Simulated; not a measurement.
Input file for the program:

Input:
```yaml
crystal:
  lattice:
    - [1.4778518866, 0.8532381846, 4.82665]
    - [-1.4778518866, 0.8532381846, 4.82665]
    - [0.0, -1.7064763692, 4.82665]
  atoms:
    - { symbol: Ni, position: [0.0, 0.0, 0.0], spin: 1.7 }
    - { symbol: O, position: [0.75, 0.75, 0.75], spin: 0.0 }
    - { symbol: Ni, position: [0.5, 0.5, 0.5], spin: -1.7 }
    - { symbol: O, position: [0.25, 0.25, 0.25], spin: 0.0 }
kpoints:
  mp_grid: { grid: [9, 9, 9] }
basis: { xc_grid: 2 }
hamiltonian:
  xc: pbesol
  pseudopotentials: { paw: { folder: ./paw }, kind: paw }
magnetization: { spin_polarized: true }
scf:
  occupations: { method: gaussian, width: 0.05 }
relax:
  f_tol: 0.02
  max_steps: 150
  cell: {}
output: { eigenvalues: true, populations: true }
```

Output (shortened):

```
basis.fft_grid_basis auto: the FFT boxes are laid along the combinations [[1, 0, -1], [0, 1, -1], [0, 0, 1]] of the cell's own vectors, 2.956, 2.956 and 5.119 …
Pseudopotential: Ni, paw, valence charge 18
Pseudopotential: O, paw, valence charge 6
Functional definition: PBEsol
Crystal: 4 atoms, lattice volume = 36.517 Å³
Basis set: ecut = 420 eV, 707 PW (Γ), FFT grids on a1−a3, a2−a3, a3, exchange–correlation on 40×40×72 points (8 copies of the dense FFT grid, shifted against one another)
Bands: 31, of which v1, the nominal top of the filled ones, is band 24 counted from 1 (23 counted from 0)
Symmetry: 12 space group operations
Space group: R-3m (ITA 166), of the structure as read, at distance tolerance 3.3e-5 Å
k-points: 85 of 729
Starting moments: Σ|m| = 3.4 μB on 2 of 4 sites
Starting magnetic order: antiferromagnet; a translation exchanges its spin sublattices: spin-degenerate at every k-point
spin-down is spin-up translated by (0.5, 0.5, 0.5) …
Mixer restart at iter 1: flushing history
Mixer restart at iter 4: flushing history
SCF 1 converged in 12 iterations: F = -12729.045029 eV  dr2 = 1.79e-10
relax step   1: F+E_penalty+E_count = -12729.04502919 eV  Δ(F+E_penalty+E_count) = +0.000e0 eV  max|allowed force component| = 0.0 eV/Å  Δτ_max = 0.0000 Å  P = -8.642 GPa  Ω = 36.517 Å³  (12 SCF iters, dr2 threshold 1.00e-7 eV, accepted)
Crystal: 4 atoms, lattice volume = 35.745 Å³
Basis set: ecut = 420 eV, 681 PW (Γ), FFT grids on a1−a3, a2−a3, a3, exchange–correlation on 40×40×72 points (8 copies of the dense FFT grid, shifted against one another)
Starting moments: Σ|m| = 3.4 μB on 2 of 4 sites; this step starts from the density that it was given
spin-down is spin-up translated by (0.5, 0.5, 0.5) …
SCF 2 converged in 9 iterations: F = -12729.079735 eV  dr2 = 1.08e-10
relax step   2: F+E_penalty+E_count = -12729.07973456 eV  Δ(F+E_penalty+E_count) = -3.471e-2 eV  max|allowed force component| = 0.0 eV/Å  Δτ_max = 0.0000 Å  P = -4.458 GPa  Ω = 35.745 Å³  energy of the carried Pulay correction = +2.468e-3 eV  (9 SCF iters, …
Crystal: 4 atoms, lattice volume = 34.953 Å³
Basis set: ecut = 420 eV, 675 PW (Γ), FFT grids on a1−a3, a2−a3, a3, exchange–correlation on 40×40×72 points (8 copies of the dense FFT grid, shifted against one another)
spin-down is spin-up translated by (0.5, 0.5, 0.5) …
SCF 3 converged in 9 iterations: F = -12729.092908 eV  dr2 = 1.13e-10
relax step   3: F+E_penalty+E_count = -12729.09290788 eV  Δ(F+E_penalty+E_count) = -1.317e-2 eV  max|allowed force component| = 0.0 eV/Å  Δτ_max = 0.0000 Å  P = +0.362 GPa  Ω = 34.953 Å³  energy of the carried Pulay correction = +5.051e-3 eV  (9 SCF iters, …
Crystal: 4 atoms, lattice volume = 35.010 Å³
spin-down is spin-up translated by (0.5, 0.5, 0.5) …
SCF 4 converged in 7 iterations: F = -12729.092790 eV  dr2 = 1.13e-7
relax step   4: F+E_penalty+E_count = -12729.09278974 eV  Δ(F+E_penalty+E_count) = +1.181e-4 eV  max|allowed force component| = 0.0 eV/Å  Δτ_max = 0.0000 Å  P = -0.006 GPa  Ω = 35.010 Å³  energy of the carried Pulay correction = +4.866e-3 eV  (7 SCF iters, …
Crystal: 4 atoms, lattice volume = 35.010 Å³
spin-down is spin-up translated by (0.5, 0.5, 0.5) …
SCF 5 converged in 11 iterations: F = -12729.088784 eV  dr2 = 4.48e-16
relax step   5: F+E_penalty+E_count = -12729.08878417 eV  Δ(F+E_penalty+E_count) = +4.006e-3 eV  max|allowed force component| = 0.0 eV/Å  Δτ_max = 0.0000 Å  P = -0.169 GPa  Ω = 35.010 Å³  stress off target by 1.73e-1 GPa  SCF on the basis re-selected at this …
Crystal: 4 atoms, lattice volume = 34.984 Å³
spin-down is spin-up translated by (0.5, 0.5, 0.5) …
SCF 6 converged in 6 iterations: F = -12729.088883 eV  dr2 = 5.29e-8
relax step   6: F+E_penalty+E_count = -12729.08888259 eV  Δ(F+E_penalty+E_count) = -9.842e-5 eV  max|allowed force component| = 0.0 eV/Å  Δτ_max = 0.0000 Å  P = -0.003 GPa  Ω = 34.984 Å³  energy of the carried Pulay correction = +8.452e-5 eV  (6 SCF iters, …
Crystal: 4 atoms, lattice volume = 34.984 Å³
spin-down is spin-up translated by (0.5, 0.5, 0.5) …
SCF 7 converged in 5 iterations: F = -12729.088814 eV  dr2 = 4.16e-12
relax step   7: F+E_penalty+E_count = -12729.08881385 eV  Δ(F+E_penalty+E_count) = +6.875e-5 eV  max|allowed force component| = 0.0 eV/Å  Δτ_max = 0.0000 Å  P = -0.004 GPa  Ω = 34.984 Å³  stress off target by 5.77e-3 GPa  SCF on the basis re-selected at this …
the relaxation's final electronic state is not compared with the one that a single-point calculation of its input finds at the relaxed geometry …
SCF converged after 5 iterations
Stability not checked: this state was not tested for a lower state beside it, because too few of the mixer's solves of this state at the end of the SCF gave a …
Magnetization: 0.0000 μB (24.0000 up, 24.0000 down)
Absolute magnetization: 2.8596 μB (∫|ρ↑−ρ↓|, with the PAW one-centre terms)
Spin contamination: 1.3985 ħ² per cell (⟨S²⟩ above its minimum at these occupations)
Per-site moments (μB) at R_I (Å): [(1.2901622241112245, 0.8499035878124477), (-2.3102267882552783e-16, 0.8499035878124477), (-1.2901622241112245, 0.8499035878124477), (2.249219983200569e-16, 0.8499035878124477)]
Free energy (F): -12729.088814 eV
Harris-Foulkes:  -12729.088814 eV  (|F-HF|=1.82e-12)
Internal energy: -12729.088814 eV  (E = F + TS)
E sigma→0 (E₀):  -12729.088814 eV
Fermi energy:    14.889442 eV
--- Per-component energies (eV) ---
  E_band       = -627.989936
  E_kinetic    = 1005.251835
  E_local      = -6446.407815  (includes V_loc(G=0)·N_el)
  E_nonlocal   = -114.240445
  E_hartree    = 3339.526555
  E_xc         = -361.581839
  E_vxc        = -466.794720  (∫ρ·V_xc dr)
  E_paw        = -3561.692778  (= ΣΔE_a)
  E_vpaw       = -1284.854881  (= ΣTr[D̂ρ^β])
  E_aug_tail   = 0.003054  (compensation charges beyond the density's cutoff)
  E_ewald      = -6590.412535
  E_core_change = 0.465154  (= ΣΔE_core)
  E_smearing   =  0.000000  (= −TS)
  E_closure    = 0.000000  (closes the sum)
  Σ components = -12729.088814   (vs F -12729.088814, Δ=0.00e0)
--- Forces (eV/Å), atoms counted from 1 ---
  atom   1  Ni     0.00000000     0.00000000     0.00000000
  atom   2  O      0.00000000     0.00000000     0.00000000
  atom   3  Ni     0.00000000     0.00000000     0.00000000
  atom   4  O      0.00000000     0.00000000     0.00000000
  max |Σ_I F_I| component: 0.0 eV/Å
--- Stress (GPa, compression-positive) ---
       -0.002972       0.000000       0.000000
        0.000000      -0.002972       0.000000
        0.000000       0.000000      -0.005773
  P = ⅓ Tr σ = -0.0039 GPa (-0.039 kbar)
--- Band table (eV; the first three rows and the last of 170) ---
  k-point 0 ↑: bands = ["-88.9372", "-87.2804", "-49.4905", "-49.4699", "-49.4699", "-47.8747", "-47.8551", "-47.8551", "-5.6419", "-4.0538", "6.4249", "9.1344", "9.1344", "11.8909", "11.8909", "11.9750", "12.5624", "12.5624", "12.6871", "12.8923", "12.8923", …
  k-point 1 ↑: bands = ["-88.9370", "-87.2801", "-49.4900", "-49.4731", "-49.4707", "-47.8742", "-47.8587", "-47.8560", "-5.5019", "-4.0364", "6.6499", "9.0569", "9.1731", "10.7004", "11.3916", "11.4150", "12.6128", "12.8886", "12.9534", "13.0598", "13.4800", …
  k-point 2 ↑: bands = ["-88.9363", "-87.2794", "-49.4888", "-49.4812", "-49.4728", "-47.8730", "-47.8676", "-47.8583", "-5.1249", "-3.9897", "7.2332", "8.7807", "9.1610", "9.2660", "10.6069", "10.7453", "12.5642", "13.0593", "13.2096", "13.4436", "13.6782", …
  k-point 84 ↓: bands = ["-88.9369", "-87.2801", "-49.4898", "-49.4731", "-49.4707", "-47.8744", "-47.8586", "-47.8560", "-4.8794", "-4.7894", "8.3316", "8.5510", "9.6366", "9.9606", "10.2147", "10.4345", "12.5971", "12.7994", "13.2612", "13.5671", "13.6148", …
--- Relaxed structure (5 steps of the walk, 5 accepted, 2 SCFs on fresh bases) ---
  F+E_penalty+E_count = -12729.08881385 eV   max|allowed force component| = 0.0 eV/Å   (the final SCF, on the basis selected at the relaxed cell)
  cell:  # Å, volume = 34.9838 Å³
    - [1.4618764316706274, 0.8440147513470068, 4.7255739175195375]
    - [-1.4618764316706274, 0.8440147513470068, 4.7255739175195375]
    - [-5.671454574494974e-18, -1.6880295026940126, 4.7255739175195375]
  atoms:
    - { symbol: Ni, position: [0.0, 0.0, 0.0] }
    - { symbol: O, position: [0.7499999999999998, 0.7499999999999998, 0.7499999999999999] }
    - { symbol: Ni, position: [0.5, 0.5, 0.5] }
    - { symbol: O, position: [0.24999999999999978, 0.24999999999999978, 0.25] }
--- Löwdin populations: 4 sites ---
  site symbol       q [e]    m [muB]
     0     Ni     17.0039     1.2477
     1      O      6.8775     0.0000
     2     Ni     17.0039    -1.2477
     3      O      6.8775     0.0000
  spilling = 0.004941 (of n_electrons = 48.000000)
```

Cost: very roughly 70 core-seconds on shared cores.

The cell lies within 0.08 Å of space group Fm-3m (rock salt), so the lower symmetry may be a remainder of the relaxation or due to the spin order. The PBEsol relaxation kept the symmetry of its start, as lowered by the spin order. The runs shown start from the moments given; the last run of the workflow is antiferromagnetic, chosen from 5 collinear starts compared at the relaxed cell (ties went to the first, and starts can fall back to one state), not a proven ground state. Textbook magnetic order: antiferromagnetic. No Hubbard U is applied. Point labels and valley counts follow the cell and symmetry of the run, lower than the named group.

Potentials: the earlier of the program's two PAW sets. The files were generated under PBE; for other functionals the program regenerates the frozen cores, and for LDA and PBEsol the local potential too.

The program is a plane-wave DFT code.
